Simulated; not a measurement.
Given:

Sb:
```yaml
crystal:
  lattice:
    - [0.00000, 3.43710, 3.43710]
    - [3.43710, 0.00000, 3.43710]
    - [3.43710, 3.43710, 0.00000]
  atoms:
    - { symbol: Sb, position: [0.00000, 0.00000, 0.00000] }
    - { symbol: Sb, position: [0.25000, 0.25000, 0.25000] }
```

This is the PBEsol-relaxed structure.

Task: All from DFT-PBEsol with PAW potentials, unless another level is named. Predict the electronic character.

Result: metallic (no gap).

Task: Give the density of states at the Fermi level.

Result: 0.58 states/eV per atom (mean over ±0.08 eV).

Task: Predict the gap with spin–orbit coupling.

Result: none (metallic).

Space group Fd-3m (diamond). The start of the workflow was typed in or built on a structure type; neither database checked (COD, Materials Project) lists it. It is not the phase usual at ambient conditions (space group No. 166). The PBEsol relaxation kept the symmetry of its start. At this level the phase is mechanically unstable. Scalar-relativistic: spin–orbit coupling is off unless named, which matters more the heavier the elements.

Potentials: the earlier of the program's two PAW sets. The files were generated under PBE; for other functionals the program regenerates the frozen cores, and for LDA and PBEsol the local potential too.
